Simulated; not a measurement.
HfCl$_{4}$:
```
HfCl4
1.0
    6.12464     0.00000     0.00000
    0.00000     7.13497     0.00000
   -1.97044     0.00000     5.70985
Hf Cl
2 8
Cartesian
  1.58449   4.75405   4.28239
  2.56971   2.38092   1.42746
  0.64027   2.77818   2.88052
  3.51393   4.35679   2.82933
  2.52872   2.77818   5.68426
  1.62548   4.35679   0.02560
  1.43950   0.92394   0.07056
  2.71470   6.21103   5.63929
  3.69992   0.92394   2.78437
  0.45428   6.21103   2.92549
```

x, y and z are the axes in which the lattice vectors are written.

Task: Give the high-frequency dielectric tensor and the Born effective charge tensors of the independent atoms from DFPT, LDA (plane waves, PAW).

Result: 
ε∞:
```
 3.44   0.00  -0.01
 0.00   3.62   0.00
-0.01   0.00   3.89
```
Z* of atom 1 (Hf), rows: field, columns: displacement, in e:
```
 3.34   0.00  -0.18
 0.00   3.93   0.00
-0.20   0.00   4.82
```
Z* of atom 3 (Cl), rows: field, columns: displacement, in e:
```
-0.97   0.05   0.47
 0.04  -0.87  -0.58
 0.53  -0.73  -1.40
```
Z* of atom 7 (Cl), rows: field, columns: displacement, in e:
```
-0.70  -0.47  -0.39
-0.55  -1.09  -0.64
-0.43  -0.56  -1.01
```

Space group P2/c. The first step of the workflow began from a Materials Project structure, measured or hypothetical; the Crystallography Open Database files this formula in space group No. 13, but the cells were not matched. Its standing as an ambient phase is unchecked. The LDA relaxation kept the symmetry of its start; whether a distortion lowers the energy is not shown. The run is not spin-polarised. A crystal of weakly bound chains computed without a dispersion correction: the cell and the soft elastic constants depend strongly on that. Spin–orbit coupling is left out wherever it is not named.

Potentials: the earlier of the program's two PAW sets. The files were generated under PBE; for other functionals the program regenerates the frozen cores, and for LDA and PBEsol the local potential too.
